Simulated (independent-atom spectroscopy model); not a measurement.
## ErZnSn: electron backscattering and penetration

Material: ErZnSn, density 8.648 g/cm³ (from a DFT-relaxed cell). Monte Carlo simulation with 6000 electron tracks, free-atom Dirac elastic cross sections and the Joy-Luo stopping power; no straggling, secondaries or channelling.

Beam tilt 0° from the normal.

```
beam (keV)  backscatter coefficient  mean exit energy / beam energy  depth holding 99 % of tracks (nm)  median deposition depth (nm)  radius holding 90 % of exits (nm)
        10                     0.40                            0.74                                370                           110                                190
        25                     0.42                            0.74                               1600                           460                                840
        50                     0.43                            0.75                               5000                          1400                               2600
```

Run: 2.1 s of CPU time on 1 thread of Intel(R) Xeon(R) Processor @ 2.60GHz (shared host), peak memory 0.87 GiB.
